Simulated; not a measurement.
**How far is this Co5Si6Ru from the hull?**

Theory: DFT PBE, scalar-relativistic, plane waves, PAW. All cells share a 420 eV cutoff and Γ-centred k meshes spaced at most about 0.3 Å⁻¹ (about 0.25 or finer for metals, 2π included). Spin is collinear in cells that carry moments; the others ran without spin or lost their moments.

Energies over the elements count from the elements' standard structures at the same level, with no fitted energy shifts.

These are static total energies at zero pressure. The magnetic state reached may not be the lowest.

The competitors are the elements and 13 reference phases of this chemical system (from databases or known types, among them Co2Si, Co3Ru, Co3Si, Co4Ru, CoRu, CoSi, CoSi2, CoSi3), relaxed at the same level; other known phases may be missing.

The candidate was reached from: Ru/Co ordered on a cell of SiRu.

```cif
data_structure
_symmetry_space_group_name_H-M 'P 1'
_symmetry_Int_Tables_number 1
_cell_length_a 4.0017
_cell_length_b 4.0017
_cell_length_c 8.3707
_cell_angle_alpha 90.000
_cell_angle_beta 90.000
_cell_angle_gamma 90.000
_cell_volume 134.04
loop_
_atom_site_label
_atom_site_type_symbol
_atom_site_fract_x
_atom_site_fract_y
_atom_site_fract_z
_atom_site_occupancy
Si1 Si 0.50000 0.00000 0.67605 1
Si2 Si 0.50000 0.00000 0.32395 1
Si3 Si 0.50000 0.00000 0.00000 1
Si4 Si 0.00000 0.50000 0.67605 1
Si5 Si 0.00000 0.50000 0.32395 1
Si6 Si 0.00000 0.50000 0.00000 1
Co1 Co 0.00000 0.00000 0.83667 1
Co2 Co 0.00000 0.00000 0.16332 1
Co3 Co 0.50000 0.50000 0.83782 1
Co4 Co 0.50000 0.50000 0.50000 1
Co5 Co 0.50000 0.50000 0.16218 1
Ru1 Ru 0.00000 0.00000 0.50000 1
```

Problem. Is it stable, and against what?

Solution. Not stable. Its formation energy is -0.403 eV/atom. The lowest competing mixture at this composition is this:

| phase | space group | source | share of atoms | ΔE_f (eV/atom) |
| --- | --- | --- | --- | --- |
| CoSi | P2_13 (No. 198) | Materials Project | 0.8333 | -0.606 |
| SiRu | P2_13 (No. 198) | Materials Project | 0.1667 | -0.633 |

The mixture lies at -0.611 eV/atom, and the candidate lies 0.21 eV/atom above it. The candidate matches no cell in the subsets of the Crystallography Open Database and the Materials Project at hand. The margin is far too high for a likely synthesis. It carries parallel moments up to 0.5 μB.
